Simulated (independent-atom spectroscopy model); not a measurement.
Angle-resolved photoemission from 1.2 nm TiSi₂ on SrTiO₃

Simulated: angle-resolved photoelectron peak ratio of a uniform film on a substrate, with effective attenuation lengths from TPP-2M inelastic mean free paths (nominal band gaps) corrected for elastic scattering by the single-scattering albedo, Dirac-Hartree-Slater cross sections, magic-angle geometry in the dipole approximation. Angles are from the surface normal. Film TiSi₂ (3.74 g/cm³) on SrTiO₃ (5.12 g/cm³), photon energy 1486.7 eV, peaks Si 2s (film) and O 1s (substrate).

Attenuation lengths: 2.37 nm for the film peak in the film, 1.77 nm for the substrate peak in the film and 1.58 nm in the substrate.

The ratio is R = R∞·[1 − exp(−d/(L_f cos θ))]/exp(−d/(L_s cos θ)), with L_f and L_s the first two lengths and R∞ = 0.4220 the ratio of the bulk signals, which holds the third.

| emission angle (°) | film/substrate ratio |
| --- | --- |
| 0 | 0.330 |
| 10 | 0.337 |
| 20 | 0.361 |
| 30 | 0.408 |
| 40 | 0.494 |
| 45 | 0.562 |
| 50 | 0.660 |
| 55 | 0.806 |
